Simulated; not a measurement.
MgSe:
```cif
data_Mg4Se4
_chemical_formula_sum 'Mg4 Se4'
_space_group_name_H-M_alt 'Fm-3m'
_space_group_IT_number 225
_space_group_name_Hall '-F 4 2 3'
_cell_length_a 5.50822
_cell_length_b 5.50822
_cell_length_c 5.50822
_cell_angle_alpha 90.000
_cell_angle_beta 90.000
_cell_angle_gamma 90.000
loop_
_atom_site_label
_atom_site_type_symbol
_atom_site_symmetry_multiplicity
_atom_site_Wyckoff_symbol
_atom_site_fract_x
_atom_site_fract_y
_atom_site_fract_z
_atom_site_occupancy
Mg1 Mg 4 b 0.50000 0.50000 0.50000 1
Se1 Se 4 a 0.00000 0.00000 0.00000 1
```
(The calculation used a cell of 2 atoms; values per cell refer to that cell.)

Relaxed with PBE. The unnamed program at the PBE level (PAW) gives a gap of 1.77 eV.

Task: What gap does HSE06 give on the same cell (PAW)?

Result: 2.62 eV, 0.85 eV more. The hybrid was solved on a coarser mesh and at special points; its gap is the smallest among all of these.

```tsv
k	v1 PBE	c1 PBE	v1 HSE06	c1 HSE06
Γ	0.00	2.40	___	___
X	-1.71	1.77	-1.87	2.62
L	-0.55	3.80	___	___
W	-2.46	4.43	___	___
K	-1.37	3.02	___	___
```

Task: Top valence (v1) and lowest conduction level (c1) in eV from each method's valence maximum (which need not be a listed point): supply the withheld HSE06 values.

Result: 
- K, v1 HSE06: -1.49
- K, c1 HSE06: 3.90
- W, v1 HSE06: -2.61
- W, c1 HSE06: 5.41
- L, v1 HSE06: -0.60
- L, c1 HSE06: 4.69
- Γ, v1 HSE06: 0.00
- Γ, c1 HSE06: 3.39

Cost on shared cores: the PBE run (SCF on a 9×9×9 mesh, then bands and DOS) about 10 core-seconds (a rough figure), the HSE06 run (SCF on 6×6×6, then a few points) roughly 90 core-seconds; the tasks are unlike.

Symmetry was held in the PBE relaxation. The volume moved by -28 % from the start of the relaxation. Scalar-relativistic: spin–orbit coupling is off unless named, which matters more the heavier the elements.

Potentials: the later of the program's two PAW sets.
